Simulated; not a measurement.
O started on a Se site next to Se started in the widest void in chalcopyrite CuGaSe2, 65 atoms, charge 0

Theory: DFT, PBEsol, PAW, plane waves.

Command:

```sh
dft run in.yaml --threads 4 --pin off --max-ram 58900MiB --runs-dir r --events-out ev --progress --plain --backend cuda --devices 0, --max-vram 37GiB
```

The input less its lattice and atoms:

```yaml
crystal:
  symmetry: { detect: false }
kpoints:
  mp_grid: { grid: [1, 1, 1], shift: [0.25, 0.25, 0.25] }
hamiltonian:
  xc: pbesol
scf:
  occupations: { method: fermi_dirac, width: 0.01 }
relax:
  f_tol: 0.03
  max_steps: 80
  escape_saddle: false
  adjacent_minimum: "off"
output:
  forces: true
  eigenvalues: true
  populations: true
  write_density: true
  write_potential: true
  elf: true
  volumetric_format: npy
```

Start:

```
Cu Ga Se O
1.0
    11.13973   -0.00011   -0.00002
    -0.00011   11.13973   -0.00002
    -0.00002   -0.00002   11.07085
Cu Ga Se O
16 16 32 1
Direct
  0.99652 0.00025 0.00008
  0.00102 0.50019 0.99868
  0.50022 0.99962 0.99691
  0.50226 0.50146 0.99808
  0.00025 0.24972 0.25271
  0.99771 0.75067 0.25129
  0.49572 0.25159 0.25109
  0.50139 0.74877 0.25068
  0.25155 0.00112 0.75125
  0.24989 0.50019 0.75135
  0.75020 0.99995 0.74920
  0.75091 0.50046 0.75092
  0.24939 0.25330 0.49859
  0.24995 0.75050 0.49880
  0.74995 0.24849 0.50092
  0.75330 0.74960 0.50034
  0.99935 0.00383 0.50012
  0.99874 0.50137 0.49648
  0.49967 0.99992 0.50272
  0.50276 0.49808 0.49917
  0.25229 0.00202 0.25143
  0.25051 0.49965 0.24745
  0.75103 0.00100 0.25077
  0.74896 0.49963 0.25051
  0.25445 0.24897 0.99980
  0.24992 0.74936 0.00245
  0.74926 0.24859 0.00204
  0.75011 0.75115 0.00038
  0.00108 0.25124 0.75024
  0.99950 0.75055 0.75089
  0.49801 0.24847 0.74792
  0.49913 0.75061 0.74687
  0.12255 0.12622 0.12691
  0.12175 0.62336 0.12551
  0.62115 0.12554 0.12381
  0.61883 0.62695 0.12170
  0.12801 0.12550 0.62552
  0.12774 0.62721 0.62513
  0.62862 0.12345 0.62610
  0.37842 0.37813 0.12495
  0.37778 0.87480 0.12411
  0.88052 0.37381 0.12904
  0.87699 0.87552 0.12571
  0.37450 0.12924 0.37709
  0.37548 0.63291 0.37794
  0.87609 0.12865 0.37439
  0.87377 0.62646 0.37497
  0.12637 0.37264 0.37525
  0.12649 0.86991 0.37235
  0.62432 0.37208 0.37559
  0.62570 0.86739 0.37710
  0.37908 0.12170 0.87099
  0.37414 0.62152 0.87452
  0.87415 0.12196 0.87634
  0.87532 0.61481 0.87409
  0.37058 0.37692 0.62430
  0.36840 0.87326 0.62840
  0.87271 0.37334 0.62540
  0.86950 0.87381 0.62535
  0.12404 0.37917 0.87387
  0.12674 0.88264 0.87484
  0.62411 0.37800 0.87643
  0.62394 0.87692 0.87337
  0.87453 0.62295 0.62575
  0.62607 0.62581 0.62563
```

Steps:

```
 step  energy less the first (eV)  largest force component (eV/Å)
start                       0.000                           3.816
    1                      -2.396                           2.179
    2                      -3.466                           1.081
    3                      -3.904                           0.587
    4                      -4.190                           0.380
    5                      -4.320                           0.195
    6                      -4.326                           0.187
    7                      -4.347                           0.059
    8                      -4.349                           0.083
    9                      -4.352                           0.036
   10                      -4.352                           0.032
   11                      -4.353                           0.006
```

A structure on the way, about -4.33 eV from the start:

```
Cu Ga Se O
1.0
    11.13973   -0.00011   -0.00002
    -0.00011   11.13973   -0.00002
    -0.00002   -0.00002   11.07085
Cu Ga Se O
16 16 32 1
Direct
  0.00605 0.99568 0.00093
  0.00922 0.48604 0.01550
  0.50762 0.99215 0.99134
  0.49567 0.49901 0.00170
  0.00905 0.25350 0.24836
  0.00779 0.76188 0.23867
  0.50870 0.25586 0.25835
  0.49814 0.75070 0.25063
  0.25262 0.99509 0.75516
  0.25048 0.49514 0.75329
  0.74896 0.99964 0.75140
  0.77835 0.48235 0.77200
  0.24934 0.25512 0.49415
  0.24909 0.75520 0.49762
  0.74701 0.24982 0.49801
  0.77847 0.77095 0.48124
  0.00931 0.01844 0.49111
  0.98586 0.51390 0.51566
  0.49939 0.99998 0.50294
  0.49801 0.51846 0.51791
  0.25713 0.00239 0.24683
  0.24948 0.49855 0.25608
  0.74836 0.00302 0.24949
  0.74434 0.50340 0.25010
  0.25722 0.24764 0.00200
  0.25018 0.75107 0.99423
  0.74814 0.24838 0.00093
  0.74549 0.74741 0.00048
  0.00711 0.23657 0.75658
  0.98924 0.74001 0.73697
  0.50011 0.25133 0.74657
  0.50016 0.72962 0.73012
  0.12342 0.12398 0.12358
  0.12512 0.62523 0.12537
  0.61689 0.12384 0.12345
  0.61507 0.62471 0.12420
  0.14035 0.12537 0.62655
  0.13774 0.62469 0.62510
  0.62902 0.12440 0.62518
  0.37984 0.37394 0.13022
  0.38083 0.87432 0.12036
  0.87359 0.37137 0.13061
  0.87411 0.87762 0.12139
  0.37805 0.13038 0.37557
  0.37359 0.63154 0.37581
  0.87437 0.13676 0.36823
  0.88265 0.63471 0.35548
  0.11882 0.37714 0.37965
  0.12744 0.87730 0.37079
  0.62282 0.38405 0.38642
  0.62413 0.87063 0.37451
  0.37929 0.11922 0.87326
  0.37393 0.61899 0.87334
  0.87397 0.11492 0.87996
  0.88533 0.61397 0.89966
  0.36976 0.37455 0.62364
  0.37088 0.87353 0.62519
  0.87675 0.35462 0.63015
  0.88110 0.89945 0.61695
  0.12735 0.37300 0.87862
  0.12016 0.87351 0.86993
  0.62369 0.37960 0.87571
  0.62424 0.86432 0.86139
  0.81947 0.63069 0.63105
  0.56349 0.62225 0.62495
```

End:

```
Cu Ga Se O
1.0
    11.13973   -0.00011   -0.00002
    -0.00011   11.13973   -0.00002
    -0.00002   -0.00002   11.07085
Cu Ga Se O
16 16 32 1
Direct
  0.00607 0.99556 0.00013
  0.00977 0.48499 0.01719
  0.50858 0.99091 0.99086
  0.49600 0.49842 0.00182
  0.01040 0.25489 0.24907
  0.00732 0.75996 0.23936
  0.50862 0.25585 0.25765
  0.49883 0.75192 0.25000
  0.25267 0.99436 0.75396
  0.25022 0.49483 0.75343
  0.74896 0.99956 0.75113
  0.77622 0.48157 0.77419
  0.24978 0.25607 0.49429
  0.24898 0.75586 0.49725
  0.74734 0.25076 0.49839
  0.77600 0.77332 0.48167
  0.00903 0.01901 0.48983
  0.98479 0.51483 0.51741
  0.49948 0.00125 0.50154
  0.49523 0.51805 0.51702
  0.25669 0.00220 0.24616
  0.25010 0.49851 0.25688
  0.75075 0.00441 0.24751
  0.74432 0.50321 0.25074
  0.25721 0.24712 0.00213
  0.25078 0.75050 0.99364
  0.75010 0.24696 0.00188
  0.74606 0.74648 0.00047
  0.00738 0.23633 0.75645
  0.98948 0.73949 0.73720
  0.50017 0.25019 0.74738
  0.49906 0.72922 0.72945
  0.12314 0.12391 0.12319
  0.12604 0.62489 0.12554
  0.61642 0.12345 0.12297
  0.61483 0.62438 0.12453
  0.14119 0.12529 0.62580
  0.13931 0.62468 0.62501
  0.62922 0.12459 0.62480
  0.37968 0.37353 0.13052
  0.38082 0.87441 0.11957
  0.87328 0.37085 0.13186
  0.87484 0.87696 0.12058
  0.37757 0.13113 0.37446
  0.37390 0.63294 0.37501
  0.87468 0.13863 0.36734
  0.88150 0.63541 0.35625
  0.11767 0.37994 0.38197
  0.12669 0.87769 0.37018
  0.62238 0.38458 0.38714
  0.62500 0.87307 0.37244
  0.37916 0.11776 0.87364
  0.37440 0.61788 0.87315
  0.87423 0.11418 0.87953
  0.88651 0.61266 0.90088
  0.37015 0.37360 0.62474
  0.37192 0.87399 0.62354
  0.87621 0.35433 0.63136
  0.88218 0.90073 0.61689
  0.12736 0.37237 0.87897
  0.11978 0.87211 0.86873
  0.62408 0.37777 0.87761
  0.62503 0.86272 0.86011
  0.81709 0.63383 0.63476
  0.56071 0.62200 0.62341
```

Self-consistency was reached.

Time: 53 s of wall time on one NVIDIA H100 with 4 processor threads, on a host shared with other runs; peak host memory 1.6 GiB.

How much energy did the relaxation gain, and which atom moved most?

4.35 eV in 11 steps, from a start with small random displacements (neighbours that lie too close to an added atom are first pushed off); atom 65 (O) moved 0.73 Å, the median atom 0.09 Å (drift of the whole cell removed).

The run had no spin, and a state with a moment may lie lower. The one k point has no symmetry partners, which can distort the end along one axis.
